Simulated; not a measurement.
NiO (nearly rock salt, space group No. 166) under volume change, DFT-PBE with PAW potentials, shape and atoms relaxed at each volume.

| V (Å³/atom) | E − E(relaxed) (meV/atom) | P (GPa) |
|---|---|---|
| 8.387 | 53.4 | 22.50 |
| 8.663 | ? | ? |
| 8.940 | ? | ? |
| 9.216 | 0.0 | 0.00 |
| 9.493 | 4.7 | -5.33 |
| 9.769 | 17.9 | -9.83 |
| 10.046 | 38.3 | -13.65 |

Fill in the missing entries.


- 8.663, E − E(relaxed) (meV/atom): 22.3
- 8.663, P (GPa): 13.71
- 8.940, E − E(relaxed) (meV/atom): 5.3
- 8.940, P (GPa): 6.29

What does a third-order Birch–Murnaghan fit give for V₀, B₀ and B′?

V₀ = 9.22 Å³/atom, B₀ = 193 GPa, B′ = 4.5.

Space group R-3m (nearly rock salt). The cell lies within 0.08 Å of space group Fm-3m (rock salt), and the lower symmetry is due to the antiferromagnetic spin order. Symmetry was held in the PBE relaxation, as lowered by the spin order. Spin order of the final state: antiferromagnetic, chosen from 3 collinear starts compared on coarse meshes (ties went to the first, and starts can fall back to one state), not a proven ground state. Textbook magnetic order: antiferromagnetic. No Hubbard U is applied.

Potentials: the earlier of the program's two PAW sets.
